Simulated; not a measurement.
An input:

Input:
```yaml
crystal:
  lattice:
    - [2.0914591955, 1.2075045295, 18.5825182718]
    - [-2.0914591955, 1.2075045295, 18.5825182718]
    - [0.0, -2.415009059, 18.5825182718]
  atoms:
    - { symbol: Sn, position: [0.4075518424, 0.4075518424, 0.4075518424] }
    - { symbol: Ge, position: [0.8038962613, 0.8038962613, 0.8038962613] }
    - { symbol: Ge, position: [0.2035270715, 0.2035270715, 0.2035270715] }
    - { symbol: Ge, position: [0.603071618, 0.603071618, 0.603071618] }
    - { symbol: Ge, position: [0.002575244, 0.002575244, 0.002575244] }
    - { symbol: Te, position: [0.4963948881, 0.4963948881, 0.4963948881] }
    - { symbol: Te, position: [0.8960446588, 0.8960446588, 0.8960446588] }
    - { symbol: Te, position: [0.2955700259, 0.2955700259, 0.2955700259] }
    - { symbol: Te, position: [0.6950338484, 0.6950338484, 0.6950338484] }
    - { symbol: Se, position: [0.0998415415, 0.0998415415, 0.0998415415] }
kpoints:
  mp_grid: { grid: [8, 8, 8] }
  band_path:
    path:
      - [[0.0, 0.0, 0.0], [0.5, 0.5, 0.5], [0.8305183415, 0.1694816585, 0.5]]  # Γ-T-H_2
      - [[0.5, -0.1694816585, 0.1694816585], [0.5, 0.0, 0.0], [0.0, 0.0, 0.0], [0.3347408293, -0.3347408293, 0.0]]  # H_0-L-Γ-S_0
      - [[0.6652591707, 0.0, 0.3347408293], [0.5, 0.0, 0.5], [0.0, 0.0, 0.0]]  # S_2-F-Γ
      - [VBM, CBM]
    npoints: 16
hamiltonian:
  xc: r2scan
  dispersion: d4
  pseudopotentials: { kind: paw }
scf:
  n_extra_bands: 20
  convergence: { dr2_threshold: 0.0000000001 }
  occupations: { method: fixed }
checkpoint: { write: static.run }
output:
  forces: true
  stress: true
  eigenvalues: true
  cutoff_correction: 700 eV
  dos:
    e_range: [-15.0, 12.0]
    de: 0.05
    nscf_kmesh: { grid: [12, 12, 12] }
    projected: { site_lists: { cell: [Ge, Se, Sn, Te] } }
```

Question: How many symmetry operations and irreducible k-points will the run report?

Answer: 6 operations, 65 of 512 k-points.

Question: With a cutoff of 500 eV, how many plane waves at Γ?

Answer: 7183.

It took about 29 core-minutes (a rough figure) on shared server cores.

Space group R3m. The first step of the workflow began from a Materials Project structure, measured or hypothetical; the Crystallography Open Database copy checked does not list it. Whether it is the stable phase at ambient conditions was not checked. Symmetry was held in the r²SCAN+D4 relaxation; whether a distortion lowers the energy is not shown. Scalar-relativistic: spin–orbit coupling is off unless named, which matters more the heavier the elements.

Potentials: the later of the program's two PAW sets.

The program is a plane-wave DFT code.
